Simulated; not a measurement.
CeS:
```
CELL_PARAMETERS angstrom
      0.00000     2.84313     2.84313
      2.84313     0.00000     2.84313
      2.84313     2.84313     0.00000
ATOMIC_POSITIONS crystal
  Ce 0.00000 0.00000 0.00000
  S  0.50000 0.50000 0.50000
```

Relaxed with PBE. Special points in fractions of this cell's reciprocal vectors: Γ (0.000, 0.000, 0.000); X (0.500, 0.000, 0.500); U (0.625, 0.250, 0.625); K (0.375, 0.375, 0.750); L (0.500, 0.500, 0.500); W (0.500, 0.250, 0.750).

### Question
List the band energies nearest the Fermi level at these points for the unnamed program at the PBE level (PAW).

### Answer
In eV from the Fermi level; about four levels below and three above (degenerate sets whole), none deeper than 8.9 eV; points with the same levels are listed once.

```csv
k,below,above
Γ,-3.28 -3.28 -3.28,0.03 0.26 0.26 0.26
X,-3.64 -3.29 -3.29 -1.92,0.27 0.28 0.36 0.36
U,-4.48 -4.04 -3.75 -0.69,0.19 0.24 0.34
L,-5.92 -4.81 -4.81,0.01 0.17 0.17
W,-3.75 -3.75 -0.14 -0.14,0.32 0.32 0.37
```

Space group Fm-3m (rock salt). The first step of the workflow began from a Materials Project structure, measured or hypothetical; the Crystallography Open Database files this formula in space group No. 225, but the cells were not matched. Its standing as an ambient phase is unchecked. Symmetry was held in the PBE relaxation; whether a distortion lowers the energy is not shown. No spin polarisation was allowed. The 4f shell is in the valence. No Hubbard U is applied. Spin–orbit coupling is left out wherever it is not named.

Potentials: the later of the program's two PAW sets.
